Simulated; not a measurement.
GeTe:
```
CELL_PARAMETERS angstrom
      2.11325     1.22009     3.64703
     -2.11325     1.22009     3.64703
      0.00000    -2.44017     3.64703
ATOMIC_POSITIONS crystal
  Ge 0.23389 0.23389 0.23389
  Te 0.76611 0.76611 0.76611
```

This is the PBE-relaxed structure. x, y and z are the axes in which the lattice vectors are written.

All from DFT-PBE with PAW potentials, unless another level is named. Estimate the gap with spin–orbit coupling.

0.42 eV.

Next, the formation energy from the elements (no fitted shifts)?

-0.093 eV/atom.

Give the valence-band maximum.

off the standard path, at k = (0.195, 0.195, 0.370).

Next, the weight of the conduction-edge state by species (Voronoi cells)?

Ge 71 %, Te 29 %.

Space group R3m. The PBE relaxation kept the symmetry of its start; of distortions, only those at the zone centre were tested. The references are the lowest solids computed at this level, not always the standard phases. Spin–orbit coupling is left out wherever it is not named.

Potentials: the later of the program's two PAW sets.
